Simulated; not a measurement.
Given:

CdS:
```cif
data_Cd2S2
_chemical_formula_sum 'Cd2 S2'
_space_group_name_H-M_alt 'P 1'
_space_group_IT_number 1
_cell_length_a 4.12437
_cell_length_b 4.12437
_cell_length_c 6.70978
_cell_angle_alpha 90.000
_cell_angle_beta 90.000
_cell_angle_gamma 120.000
loop_
_space_group_symop_operation_xyz
  'x, y, z'
loop_
_atom_site_label
_atom_site_type_symbol
_atom_site_fract_x
_atom_site_fract_y
_atom_site_fract_z
_atom_site_occupancy
Cd1 Cd 0.66667 0.33333 0.50021 1
Cd2 Cd 0.33333 0.66667 0.00021 1
S1 S 0.66667 0.33333 0.87679 1
S2 S 0.33333 0.66667 0.37679 1
```

This is the PBEsol-relaxed structure.

Q: All from the unnamed program at the PBEsol level (PAW), unless another level is named. Predict the Born charges (a third of the trace).

A: Cd +2.14, S -2.14 e.

Q: Predict the electronic dielectric constant ε∞ (DFPT).

A: 6.23 (xx = yy), 6.37 (zz).

Space group P6_3mc (wurtzite). The PBEsol relaxation kept the symmetry of its start. Scalar-relativistic: spin–orbit coupling is off unless named, which matters more the heavier the elements.

Potentials: the earlier of the program's two PAW sets. The files were generated under PBE; for other functionals the program regenerates the frozen cores, and for LDA and PBEsol the local potential too.
